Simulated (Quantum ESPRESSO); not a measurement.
```
CELL_PARAMETERS angstrom
     -3.13147     5.80335     3.04783
      3.13147    -5.80335     3.04783
      3.13147     5.80335    -3.04783
ATOMIC_POSITIONS crystal
  Be 0.25000 0.25000 0.00000
  Be 0.75000 0.75000 0.00000
  I  0.61537 0.28703 0.90240
  I  0.38463 0.71297 0.09760
  I  0.88463 0.78703 0.67166
  I  0.11537 0.21297 0.32834
```
The cell comes from the Materials Project (a computed structure). It is BeI2 in Ibam; whether this form has been observed was not checked. Stability against distortions was not tested.

A lattice sum over point charges, one formal value an element (Be +2, I -1), with no Sternheimer factor, costs far less than a self-consistent run. Taken along the main axis of each site's self-consistent tensor, it gives:

```csv
site,"V along that axis, point charges (a.u.)"
"I (atoms 3, 4, 5, 6)",-0.040
```

**Question.** How do the values of PBE PAW (JTH datasets; density from pw.x of a modified build of Quantum ESPRESSO, gradients reconstructed from it by a script) compare?

**Answer.** 
| site | Vzz, PAW (a.u.) | PAW over point charges |
|---|---|---|
| I | -3.783 | 96 |
  Cores are frozen. I had no test against all-electron runs. Spin–orbit coupling is left out, a limit on I.
